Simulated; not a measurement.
LaOF:
```cif
data_F2La2O2
_chemical_formula_sum 'La2 O2 F2'
_space_group_name_H-M_alt 'P 1'
_space_group_IT_number 1
_cell_length_a 7.07944
_cell_length_b 7.07944
_cell_length_c 7.07944
_cell_angle_alpha 32.932
_cell_angle_beta 32.932
_cell_angle_gamma 32.932
loop_
_space_group_symop_operation_xyz
  'x, y, z'
loop_
_atom_site_label
_atom_site_type_symbol
_atom_site_fract_x
_atom_site_fract_y
_atom_site_fract_z
_atom_site_occupancy
La1 La 0.74175 0.74175 0.74175 1
La2 La 0.25825 0.25825 0.25825 1
O1 O 0.62311 0.62311 0.62311 1
O2 O 0.37689 0.37689 0.37689 1
F1 F 0.87102 0.87102 0.87102 1
F2 F 0.12898 0.12898 0.12898 1
```

Relaxed with PBEsol.

Task: Which orbitals make up the states near the band edges in plane-wave PAW PBEsol?

Result: Top 1 eV of the valence band: O 2p 81 %, La 5d 6 %. Bottom 1 eV of the conduction band: La 4f 75 %, La 5d 18 %. Projections are on Löwdin-orthogonalised atomic valence shells; empty p or d shells of many metals are not among them.

Task: Tabulate the density of states.

Result: States/eV per cell of 6 atoms, in 0.25 eV bins, energy from the valence-band maximum.

```tsv
E (eV)	total	La 4f	F 2p	O 2p
-7.85	0.00	0.00	0.00	0.00
-7.60	0.00	0.00	0.00	0.00
-7.35	0.00	0.00	0.00	0.00
-7.10	0.00	0.00	0.00	0.00
-6.85	0.00	0.00	0.00	0.00
-6.60	0.00	0.00	0.00	0.00
-6.35	0.00	0.00	0.00	0.00
-6.10	0.00	0.00	0.00	0.00
-5.85	0.00	0.00	0.00	0.00
-5.60	0.00	0.00	0.00	0.00
-5.35	0.00	0.00	0.00	0.00
-5.10	0.00	0.00	0.00	0.00
-4.85	0.00	0.00	0.00	0.00
-4.60	0.28	0.00	0.21	0.02
-4.35	7.05	0.05	5.48	0.32
-4.10	13.02	0.12	10.82	0.37
-3.85	4.01	0.03	3.38	0.11
-3.60	4.02	0.04	3.23	0.27
-3.35	14.66	0.15	12.75	0.51
-3.10	4.96	0.03	4.51	0.08
-2.85	0.00	0.00	0.00	0.00
-2.60	0.00	0.00	0.00	0.00
-2.35	0.00	0.00	0.00	0.00
-2.10	0.00	0.00	0.00	0.00
-1.85	1.63	0.04	0.07	1.09
-1.60	8.01	0.19	0.65	5.24
-1.35	12.06	0.42	0.95	8.40
-1.10	8.71	0.37	0.70	6.33
-0.85	5.48	0.24	0.27	4.25
-0.60	7.63	0.34	0.30	6.15
-0.35	2.94	0.14	0.06	2.46
-0.10	1.55	0.06	0.01	1.35
0.15	0.00	0.00	0.00	0.00
0.40	0.00	0.00	0.00	0.00
0.65	0.00	0.00	0.00	0.00
0.90	0.00	0.00	0.00	0.00
1.15	0.00	0.00	0.00	0.00
1.40	0.00	0.00	0.00	0.00
1.65	0.00	0.00	0.00	0.00
1.90	0.00	0.00	0.00	0.00
2.15	0.00	0.00	0.00	0.00
2.40	0.00	0.00	0.00	0.00
2.65	0.00	0.00	0.00	0.00
2.90	0.00	0.00	0.00	0.00
3.15	0.00	0.00	0.00	0.00
3.40	0.00	0.00	0.00	0.00
3.65	0.00	0.00	0.00	0.00
3.90	0.00	0.00	0.00	0.00
4.15	0.24	0.08	0.00	0.02
4.40	2.84	1.24	0.05	0.22
4.65	4.14	2.33	0.08	0.22
4.90	3.15	2.32	0.08	0.05
5.15	14.27	13.17	0.12	0.07
5.40	47.56	45.23	0.30	0.17
```

Space group R-3m. The first step of the workflow began from a Materials Project structure, measured or hypothetical; the Crystallography Open Database files this formula in space group No. 166, but the cells were not matched. Its standing as an ambient phase is unchecked. The cell was relaxed with PBEsol under the symmetry of its start; whether a distortion lowers the energy is not shown. Scalar-relativistic: spin–orbit coupling is off unless named, which matters more the heavier the elements.

Potentials: the later of the program's two PAW sets.
